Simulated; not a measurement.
# How far is this InGa3P2 from the hull?

Level of theory: DFT PBE, scalar-relativistic, plane waves, PAW. All cells share a 420 eV cutoff and Γ-centred k meshes spaced at most about 0.3 Å⁻¹ (about 0.25 or finer for metals, 2π included). No spin polarisation.

Energies over the elements count from the elements' standard structures at the same level, with no fitted energy shifts. The references include black phosphorus.

Temperature and zero-point effects are left out. The reference form of P is held partly by dispersion forces, which this level lacks.

The competitors are the elements and 7 reference phases of this chemical system (from databases or known types: GaP, In3Ga, InGa, InGa3, InGaP2, InP, InP3), relaxed at the same level; other known phases may be missing.

The candidate was reached from: random cell.

```cif
data_structure
_symmetry_space_group_name_H-M 'P4mm'
_symmetry_Int_Tables_number 99
_cell_length_a 4.7997
_cell_length_b 4.7997
_cell_length_c 6.0045
_cell_angle_alpha 90.000
_cell_angle_beta 90.000
_cell_angle_gamma 90.000
_cell_volume 138.33
loop_
_atom_site_label
_atom_site_type_symbol
_atom_site_symmetry_multiplicity
_atom_site_Wyckoff_symbol
_atom_site_fract_x
_atom_site_fract_y
_atom_site_fract_z
_atom_site_occupancy
In1 In 1 a 0.00000 0.00000 0.66507 1
Ga1 Ga 2 c 0.00000 0.50000 0.98037 1
Ga2 Ga 1 a 0.00000 0.00000 0.20518 1
P1 P 1 b 0.50000 0.50000 0.15610 1
P2 P 1 b 0.50000 0.50000 0.77814 1
```

**Question.** Into what would it decompose?

**Answer.** Its formation energy is 0.192 eV/atom. The lowest competing mixture at this composition is this:

```
phase      space group             source  share of atoms  ΔE_f (eV/atom)
   In                -            element          0.1667         -0.0017
   Ga                -            element          0.1667         -0.0013
  GaP  F-43m (No. 216)  Materials Project          0.6667          -0.432
```

The lowest database cells of In (-0.0017) and Ga (-0.0013) lie slightly below the reference, hence the non-zero entries.

The mixture lies at -0.289 eV/atom, and the candidate lies 0.48 eV/atom above it. The candidate matches no cell in the subsets of the Crystallography Open Database and the Materials Project at hand. A phase this far over the hull is unlikely to be made. It holds P–P pairs (shortest 2.27 Å).
